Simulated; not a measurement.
**NbCu2: settings compared**

input.yaml:

```yaml
crystal:
  lattice:
    - [0.0, 3.534454, 3.534454]
    - [3.534454, 0.0, 3.534454]
    - [3.534454, 3.534454, 0.0]
  atoms:
    - { symbol: Nb, position: [0.0, 0.0, 0.0], spin: 0.7 }
    - { symbol: Nb, position: [0.25, 0.25, 0.25], spin: 0.7 }
    - { symbol: Cu, position: [0.625, 0.625, 0.625] }
    - { symbol: Cu, position: [0.125, 0.625, 0.625] }
    - { symbol: Cu, position: [0.625, 0.625, 0.125] }
    - { symbol: Cu, position: [0.625, 0.125, 0.625] }
kpoints:
  mp_grid: { grid: [5, 5, 5], shift: [0, 0, 0] }
magnetization:
  spin_polarized: true
scf:
  occupations: { method: cold, width: 0.0114 }
hamiltonian:
  pseudopotentials: { kind: paw }
  xc: pbe
  hubbard:
    sites: [{ species: Cu, l: d, u_eff: 4.13 }]
    projectors: all-electron-ortho-atomic
basis:
  ecutwfc: 420
output:
  forces: true
  stress: true
  eigenvalues: true
  write_density: true
  write_potential: true
  elf: true
  volumetric_format: npy
```

Launch command:

```bash
dft run input.yaml --threads 1 --pin off --max-ram 2560MiB --backend cpu --events-out ev --progress --plain --runs-dir out
```

Origin of the cell: a known structure type with other elements, at an estimated volume, so it need not be a known compound.

Output of this run (shortened):

```
SCF iter   1: F=—  HF=-35606.435013 eV  Δρ=9.33e-2  dr2=1.90e1  dr2_m=3.92e-2  M=1.294 μB ∫|m|=1.300 μB  defer=17
SCF iter   2: F=—  HF=-35603.760973 eV  Δρ=2.82e-2  dr2=4.07e0  dr2_m=3.93e-2  M=1.879 μB ∫|m|=1.881 μB  defer=93
SCF iter   3: F=—  HF=-35603.067792 eV  Δρ=2.71e-2  dr2=2.20e0  dr2_m=2.35e-2  M=2.352 μB ∫|m|=2.359 μB  defer=91
SCF iter   4: F=—  HF=-35602.430610 eV  Δρ=7.71e-3  dr2=2.33e-1  dr2_m=3.24e-3  M=2.203 μB ∫|m|=2.236 μB  defer=91
SCF iter   5: F=—  HF=-35602.439587 eV  Δρ=4.77e-3  dr2=3.38e-2  dr2_m=3.53e-4  M=2.224 μB ∫|m|=2.262 μB  defer=94
[… 6 lines left out …]
SCF iter  12: F=—  HF=-35602.467334 eV  S|Δr|=    0.00e0  Δρ=3.53e-5  dr2=1.57e-6  dr2_m=9.53e-8  M=2.220 μB ∫|m|=2.270 μB  defer=94
SCF iter  13: F=—  HF=-35602.467334 eV  S|Δr|=    0.00e0  Δρ=3.86e-5  dr2=2.22e-6  dr2_m=4.40e-8  M=2.220 μB ∫|m|=2.270 μB  defer=94
SCF iter  14: F=—  HF=-35602.467334 eV  S|Δr|=    0.00e0  Δρ=1.14e-5  dr2=1.84e-7  dr2_m=1.02e-8  M=2.220 μB ∫|m|=2.270 μB  defer=94
SCF iter  15: F=—  HF=-35602.467334 eV  S|Δr|=    0.00e0  Δρ=2.32e-6  dr2=6.09e-9  dr2_m=1.47e-9  M=2.220 μB ∫|m|=2.270 μB
SCF iter  16: F=-35602.467334 eV  HF=-35602.467334 eV  S|Δr|=    0.00e0  Δρ=5.98e-7  dr2=5.62e-10  dr2_m=1.34e-10  M=2.220 μB ∫|m|=2.270 μB
SCF 1 converged in 16 iterations: F = -35602.467334 eV  dr2 = 5.62e-10
this state was not tested for a lower state beside it, because cold or Methfessel-Paxton smearing, or corrected tetrahedra, fill the levels in a way that the test cannot read (fill_not_monotonic; see scf.lower_state_search)
SCF converged after 16 iterations
Magnetization: 2.2199 μB (52.1099 up, 49.8901 down)
Absolute magnetization: 2.2705 μB (∫|ρ↑−ρ↓|, with the PAW one-centre terms)
Spin contamination: 0.0791 ħ² per cell (⟨S²⟩ above its minimum at these occupations)
Per-site moments (μB) at R_I (Å): [(0.717880, 1.208878), (0.717880, 1.208878), (0.052285, 1.030935), (0.052285, 1.030935), (0.052285, 1.030935), (0.052285, 1.030935)]
Free energy (F): -35602.467334 eV
Harris-Foulkes:  -35602.467334 eV  (|F-HF|=2.91e-11)
Internal energy: -35602.467345 eV  (E = F + TS)
E sigma→0 (E₀):  -35602.467338 eV
Entropy (-TS):   0.000012 eV (0.002 meV/atom)
Fermi energy:    15.935573 eV
--- Per-component energies (eV) ---
  E_band       = -1708.309389
  E_kinetic    = 1982.756682
  E_local      = -20214.901507  (includes V_loc(G=0)·N_el)
  E_nonlocal   = 1806.576956
  E_hartree    = 8856.404499
  E_xc         = -706.078499
  E_vxc        = -883.796057  (∫ρ·V_xc dr)
  E_hubbard    = 1.682961  (on-site DFT+U / exact-exchange correction)
  E_vhub       = -77.512740  (the Hubbard potential's part of the band-sum identity)
  E_paw        = -12804.583782  (= ΣΔE_a)
  E_vpaw       = -2034.243058  (= ΣTr[D̂ρ^β])
  E_aug_tail   = 0.001195  (compensation charges beyond the density's cutoff)
  E_ewald      = -14524.325850
[… 6 lines left out …]
  atom   3  Cu     0.000000    -0.000000     0.000000
  atom   4  Cu     0.000000    -0.000000     0.000000
  atom   5  Cu     0.000000    -0.000000    -0.000000
  atom   6  Cu     0.000000    -0.000000     0.000000
  max |Σ_I F_I| component: 5.78e-18 eV/Å
--- Stress (GPa, compression-positive) ---
       -4.997179       0.000000      -0.000000
        0.000000      -4.997179      -0.000000
       -0.000000       0.000000      -4.997179
  P = ⅓ Tr σ = -4.9972 GPa (-49.972 kbar)
Occupation matrices written to <dir>
```

The same input was run again with these changes:

1. `scf.convergence.dr2_threshold` default → 1.0e-05
2. `hamiltonian.dispersion` default → d3bjatm
3. `crystal.symmetry` default → { detect: false }; `hamiltonian.dispersion` default → d3bjatm
4. `crystal.lattice` scaled; `scf.max_iter` default → 50

```tsv
run	end	SCF iterations	P (GPa)	max force component (eV/Å)	gap on mesh (eV)	moment (μB)	ΔE(σ→0) (meV/atom)
base	converged	16	-5.00	0.000	none	2.22	0
1	converged	15	-5.00	0.000	none	2.22	0.00
2	converged	16	-10.11	0.000	none	2.22	–
3	converged	28	-10.11	0.000	none	2.22	–
4	converged	32	-1.14	0.000	none	9.02	–
```

Energies are compared only where functional, datasets, charge and starting cell are the same.

Not properties of the system: run 4 (a lattice typed in bohr).

Caveats of the base run: one start, so the magnetic state may not be the lowest; the k mesh is coarse if the cell is a metal.

Run 1: the SCF threshold is loose for forces.

The base run ran for 18 s on 1 thread of Arm Neoverse V1, with other jobs on the host, peak memory 0.46 GiB, from the program's own first density.
